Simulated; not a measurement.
Data:

Ge₂Sb₂Te₅:
```xyz
9
Lattice="4.2307 0.0000 0.0000 -2.1153 3.6639 0.0000 0.0000 0.0000 17.7840" Properties=species:S:1:pos:R:3 pbc="T T T"
Te     0.0000     0.0000    17.7054
Sb     0.0000     2.4426     1.6680
Te     2.1153     1.2213     3.6352
Sb     0.0000     0.0000     5.6850
Te     0.0000     2.4426     7.3909
Te     2.1153     1.2213    10.4212
Ge     0.0000     0.0000    11.8117
Te     0.0000     2.4426    14.0715
Ge     2.1153     1.2213    15.4847
```

This is the r²SCAN+D4-relaxed structure.

Problem. All from plane-wave PAW r²SCAN+D4, unless another level is named. Estimate the formation energy from the elements (no fitted shifts).

Solution. -8.0 kJ/mol of atoms.

Problem. And the hole effective mass?

Solution. 0.58, 2.7, 15 mₑ (principal values).

Problem. Next, the gap with spin–orbit coupling?

Solution. about 0.04 eV on the mesh and path.

Problem. What about the band gap?

Solution. 0.25 eV (smallest direct gap 0.26 eV).

Problem. Predict the HSE06 gap on the r²SCAN+D4 cell.

Solution. 0.37 eV.

Space group P3m1. The start of the workflow was typed in or built on a structure type; neither database checked (COD, Materials Project) lists it. It is not the phase usual at ambient conditions (space group No. 164). The r²SCAN+D4 relaxation kept the symmetry of its start; whether a distortion lowers the energy is not shown. The references are the lowest solids computed at this level, not always the standard phases. Scalar-relativistic: spin–orbit coupling is off unless named, which matters more the heavier the elements.

Potentials: the later of the program's two PAW sets.
